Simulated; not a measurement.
Input file for the program:

Input:
```yaml
crystal:
  lattice:
    - [2.3523844757, -6.5240883074, 0.0]
    - [2.3523844757, 6.5240883074, 0.0]
    - [0.0, 0.0, 15.5489192081]
  atoms:
    - { symbol: Sn, position: [0.7560304002, 0.2439695998, 0.9452122059] }
    - { symbol: Sn, position: [0.2439695998, 0.7560304002, 0.0547877941] }
    - { symbol: Sn, position: [0.2439695998, 0.7560304002, 0.4452122059] }
    - { symbol: Sn, position: [0.7560304002, 0.2439695998, 0.5547877941] }
    - { symbol: Sn, position: [0.4294905602, 0.5705094398, 0.15752062] }
    - { symbol: Sn, position: [0.5705094398, 0.4294905602, 0.84247938] }
    - { symbol: Sn, position: [0.5705094398, 0.4294905602, 0.65752062] }
    - { symbol: Sn, position: [0.4294905602, 0.5705094398, 0.34247938] }
    - { symbol: Sn, position: [0.971399515, 0.028600485, 0.9094772977] }
    - { symbol: Sn, position: [0.028600485, 0.971399515, 0.0905227023] }
    - { symbol: Sn, position: [0.028600485, 0.971399515, 0.4094772977] }
    - { symbol: Sn, position: [0.971399515, 0.028600485, 0.5905227023] }
kpoints:
  mp_grid: { grid: [9, 9, 3] }
basis: { xc_grid: 2 }
hamiltonian:
  xc: pbe
  pseudopotentials: { paw: { folder: ./paw }, kind: paw }
scf:
  occupations: { method: gaussian, width: 0.1 }
relax:
  f_tol: 0.01
  max_steps: 60
  cell: { stress_tol: 0.004 }
output: { eigenvalues: true }
```

Output (shortened):

```
Pseudopotential: Sn, paw, valence charge 14
Functional definition: PBE
Crystal: 12 atoms, lattice volume = 477.264 Å³
Basis set: ecut = 420 eV, 9337 PW (Γ), exchange–correlation on 96×96×216 points (8 copies of the dense FFT grid, shifted against one another)
Bands: 101, of which v1, the nominal top of the filled ones, is band 84 counted from 1 (83 counted from 0)
Symmetry: 8 space group operations
Space group: Cmcm (ITA 63), of the structure as read, at distance tolerance 7.8e-5 Å
k-points: 50 of 243
SCF 1 converged in 9 iterations: F = -72290.623425 eV  dr2 = 1.34e-8
relax step   1: F+E_penalty+E_count = -72290.62342503 eV  Δ(F+E_penalty+E_count) = +0.000e0 eV  max|allowed force component| = 1.215e-2 eV/Å  Δτ_max = 0.0000 Å  P = -0.047 GPa  Ω = 477.264 Å³  (9 SCF iters, dr2 threshold 1.00e-7 eV, accepted)
Crystal: 12 atoms, lattice volume = 476.188 Å³
Basis set: ecut = 420 eV, 9321 PW (Γ), exchange–correlation on 96×96×216 points (8 copies of the dense FFT grid, shifted against one another)
SCF 2 converged in 6 iterations: F = -72290.623495 eV  dr2 = 4.63e-9
relax step   2: F+E_penalty+E_count = -72290.62349505 eV  Δ(F+E_penalty+E_count) = -7.002e-5 eV  max|allowed force component| = 1.510e-2 eV/Å  Δτ_max = 0.0062 Å  P = +0.025 GPa  Ω = 476.188 Å³  energy of the carried Pulay correction = +4.575e-5 eV  (6 SCF …
Crystal: 12 atoms, lattice volume = 476.542 Å³
SCF 3 converged in 6 iterations: F = -72290.623738 eV  dr2 = 1.19e-9
relax step   3: F+E_penalty+E_count = -72290.62373786 eV  Δ(F+E_penalty+E_count) = -2.428e-4 eV  max|allowed force component| = 6.376e-4 eV/Å  Δτ_max = 0.0036 Å  P = -0.002 GPa  Ω = 476.542 Å³  energy of the carried Pulay correction = +3.068e-5 eV  (6 SCF …
Crystal: 12 atoms, lattice volume = 476.516 Å³
SCF 4 converged in 6 iterations: F = -72290.623740 eV  dr2 = 4.20e-12
relax step   4: F+E_penalty+E_count = -72290.62373965 eV  Δ(F+E_penalty+E_count) = -1.789e-6 eV  max|allowed force component| = 1.001e-4 eV/Å  Δτ_max = 0.0001 Å  P =  0.000 GPa  Ω = 476.516 Å³  energy of the carried Pulay correction = +3.178e-5 eV  (6 SCF …
Crystal: 12 atoms, lattice volume = 476.516 Å³
SCF 5 converged in 7 iterations: F = -72290.623707 eV  dr2 = 3.50e-14
relax step   5: F+E_penalty+E_count = -72290.62370703 eV  Δ(F+E_penalty+E_count) = +3.262e-5 eV  max|allowed force component| = 9.974e-5 eV/Å  Δτ_max = 0.0000 Å  P =  0.000 GPa  Ω = 476.516 Å³  stress off target by 8.59e-4 GPa  SCF on the basis re-selected at …
SCF converged after 7 iterations
Free energy (F): -72290.623707 eV
Harris-Foulkes:  -72290.623707 eV  (|F-HF|=2.91e-11)
Internal energy: -72290.620127 eV  (E = F + TS)
E sigma→0 (E₀):  -72290.621917 eV
Entropy (-TS):   -0.003580 eV (-0.298 meV/atom)
Fermi energy:    6.040737 eV
--- Per-component energies (eV) ---
  E_band       = -1746.831634
  E_kinetic    = 2008.127738
  E_local      = -18652.330103  (includes V_loc(G=0)·N_el)
  E_nonlocal   = 1737.695160
  E_hartree    = 9000.925783
  E_xc         = -1501.712486
  E_vxc        = -951.668518  (∫ρ·V_xc dr)
  E_paw        = -52437.468478  (= ΣΔE_a)
  E_vpaw       = -3890.511038  (= ΣTr[D̂ρ^β])
  E_aug_tail   = 0.003574  (compensation charges beyond the density's cutoff)
  E_ewald      = -12445.861316
  E_smearing   = -0.003580  (= −TS)
  E_closure    =  0.000000  (closes the sum)
  Σ components = -72290.623707   (vs F -72290.623707, Δ=0.00e0)
--- Forces (eV/Å), atoms counted from 1 ---
  atom   1  Sn     0.00000000     0.00003813    -0.00006906
  atom   2  Sn     0.00000000    -0.00003813     0.00006906
  atom   3  Sn     0.00000000    -0.00003813    -0.00006906
  atom   4  Sn     0.00000000     0.00003813     0.00006906
  atom   5  Sn     0.00000000     0.00002741     0.00003878
  atom   6  Sn     0.00000000    -0.00002741    -0.00003878
  atom   7  Sn     0.00000000    -0.00002741     0.00003878
  atom   8  Sn     0.00000000     0.00002741    -0.00003878
  atom   9  Sn     0.00000000    -0.00009974     0.00000430
  atom  10  Sn     0.00000000     0.00009974    -0.00000430
  atom  11  Sn     0.00000000     0.00009974     0.00000430
  atom  12  Sn     0.00000000    -0.00009974    -0.00000430
  max |Σ_I F_I| component: 6.94e-18 eV/Å
--- Stress (GPa, compression-positive) ---
       -0.000166       0.000000       0.000000
        0.000000       0.000086       0.000000
        0.000000       0.000000      -0.000859
  P = ⅓ Tr σ = -0.0003 GPa (-0.003 kbar)
--- Band table (eV; the first three rows and the last of 50) ---
  k-point 0: bands = ["-15.5040", "-15.4921", "-15.4746", "-15.4743", "-15.4716", "-15.4588", "-15.4546", "-15.4495", "-15.4455", "-15.4275", "-15.4195", "-15.4079", "-15.3930", "-15.3886", "-15.3851", "-15.3808", "-15.3807", "-15.3501", "-15.3354", …
  k-point 1: bands = ["-15.5010", "-15.4948", "-15.4745", "-15.4744", "-15.4718", "-15.4690", "-15.4486", "-15.4466", "-15.4390", "-15.4288", "-15.4188", "-15.4128", "-15.3922", "-15.3894", "-15.3873", "-15.3837", "-15.3720", "-15.3586", "-15.3303", …
  k-point 2: bands = ["-15.5060", "-15.4968", "-15.4803", "-15.4726", "-15.4657", "-15.4602", "-15.4557", "-15.4513", "-15.4487", "-15.4268", "-15.4214", "-15.4087", "-15.3909", "-15.3857", "-15.3841", "-15.3775", "-15.3675", "-15.3523", "-15.3308", …
  k-point 49: bands = ["-15.5036", "-15.5009", "-15.4759", "-15.4744", "-15.4645", "-15.4641", "-15.4527", "-15.4468", "-15.4453", "-15.4442", "-15.3892", "-15.3885", "-15.3840", "-15.3830", "-15.3694", "-15.3693", "-15.3653", "-15.3653", "-15.3465", …
--- Relaxed structure (4 steps of the walk, 4 accepted, 1 SCFs on fresh bases) ---
  F+E_penalty+E_count = -72290.62370703 eV   max|allowed force component| = 9.974e-5 eV/Å   (the final SCF, on the basis selected at the relaxed cell)
  cell:  # Å, volume = 476.5164 Å³
    - [2.351494380077544, -6.526317834765638, 4.299278758850028e-19]
    - [2.351494380077544, 6.526317834765638, -4.2992787588500664e-19]
    - [0.0, -1.024651030529977e-18, 15.525147083183555]
  atoms:
    - { symbol: Sn, position: [0.7559718413243993, 0.24402815867560068, 0.9452644038623504] }
    - { symbol: Sn, position: [0.24402815867560068, 0.7559718413243993, 0.05473559613764968] }
    - { symbol: Sn, position: [0.24402815867560068, 0.7559718413243993, 0.4452644038623504] }
    - { symbol: Sn, position: [0.7559718413243993, 0.24402815867560068, 0.5547355961376498] }
    - { symbol: Sn, position: [0.42952633723238065, 0.5704736627676193, 0.15742501915267323] }
    - { symbol: Sn, position: [0.5704736627676193, 0.42952633723238065, 0.8425749808473268] }
    - { symbol: Sn, position: [0.5704736627676193, 0.42952633723238065, 0.6574250191526733] }
    - { symbol: Sn, position: [0.42952633723238065, 0.5704736627676193, 0.34257498084732685] }
    - { symbol: Sn, position: [0.971195779319779, 0.028804220680221038, 0.9094624432249221] }
    - { symbol: Sn, position: [0.028804220680221038, 0.971195779319779, 0.09053755677507794] }
    - { symbol: Sn, position: [0.028804220680221038, 0.971195779319779, 0.4094624432249221] }
    - { symbol: Sn, position: [0.971195779319779, 0.028804220680221038, 0.5905375567750781] }
```

Cost: about 8 core-minutes (a rough figure) on shared cores.

The start of the workflow was typed in or built on a structure type; neither database checked (COD, Materials Project) lists it. It is not the phase usual at ambient conditions (space group No. 141). Symmetry was held in the PBE relaxation; whether a distortion lowers the energy is not shown. Spin–orbit coupling is left out wherever it is not named.

Potentials: the earlier of the program's two PAW sets.

The program is a plane-wave DFT code.
